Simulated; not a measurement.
Li3In2:
```cif
data_In6Li9
_chemical_formula_sum 'Li9 In6'
_space_group_name_H-M_alt 'R-3m :H'
_space_group_IT_number 166
_space_group_name_Hall '-R 3 2"'
_cell_length_a 4.77135
_cell_length_b 4.77135
_cell_length_c 14.65971
_cell_angle_alpha 90.000
_cell_angle_beta 90.000
_cell_angle_gamma 120.000
loop_
_atom_site_label
_atom_site_type_symbol
_atom_site_symmetry_multiplicity
_atom_site_Wyckoff_symbol
_atom_site_fract_x
_atom_site_fract_y
_atom_site_fract_z
_atom_site_occupancy
Li1 Li 6 c 0.00000 0.00000 0.40435 1
Li2 Li 3 a 0.00000 0.00000 0.00000 1
In1 In 6 c 0.00000 0.00000 0.20841 1
```
(The calculation used a cell of 5 atoms; values per cell refer to that cell.)

Relaxed with PBE.

**Question.** Decompose the optical modes at the zone centre into irreducible representations, and say which are infrared and Raman allowed.

**Answer.** Point group -3m: Γ_opt = 2A1g + 2A2u + 2Eg + 2Eu. Infrared: A2u, Eu. Raman: A1g, Eg.

**Question.** Assign frequencies (DFPT, DFT-PBE with PAW potentials).

**Answer.** A1g 95, Eg 110, Eu 184, A2u 242, A2u 265, Eg 278, Eu 320, A1g 345 cm⁻¹.

The first step of the workflow began from a Materials Project structure, measured or hypothetical; the Crystallography Open Database files this formula in space group No. 166, but the cells were not matched. Whether it is the stable phase at ambient conditions was not checked. Symmetry was held in the PBE relaxation; of distortions, only those at the zone centre were tested. As this level gives no gap, phonon frequencies hold no LO–TO term and depend on the k-mesh and smearing (Fermi–Dirac, 0.1 eV here).

Potentials: the later of the program's two PAW sets.
